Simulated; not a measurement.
Here is the system:

BeS:
```
BeS
1.0
    2.89467     0.00000     0.00000
    0.00000     2.89467     0.00000
    0.00000     0.00000     2.89467
Be S
1 1
Cartesian
  0.00000   0.00000   0.00000
  1.44733   1.44733   1.44733
```

This is the PBEsol-relaxed structure.

### Question
All from PBEsol (plane waves, PAW), unless another level is named. Predict the bulk modulus (Birch–Murnaghan fit).

### Answer
911 kbar.

### Question
Give the elastic constants (relaxed ions, GPa).

### Answer
C11 = 117, C12 = 75.2, C44 = -31.0.

Space group Pm-3m (CsCl type). A made-up cell: these elements were put on the sites of a structure type; neither database checked (COD, Materials Project) lists it. COD files the formula under space group No. 216, so this cell is another polymorph or a model. Whether it is the stable phase at ambient conditions was not checked. Symmetry was held in the PBEsol relaxation. At this level the phase is dynamically unstable (imaginary phonons). As this level gives no gap, shear constants depend on the k-mesh and smearing (Fermi–Dirac, 0.1 eV here).

Potentials: the earlier of the program's two PAW sets. The files were generated under PBE; for other functionals the program regenerates the frozen cores, and for LDA and PBEsol the local potential too.
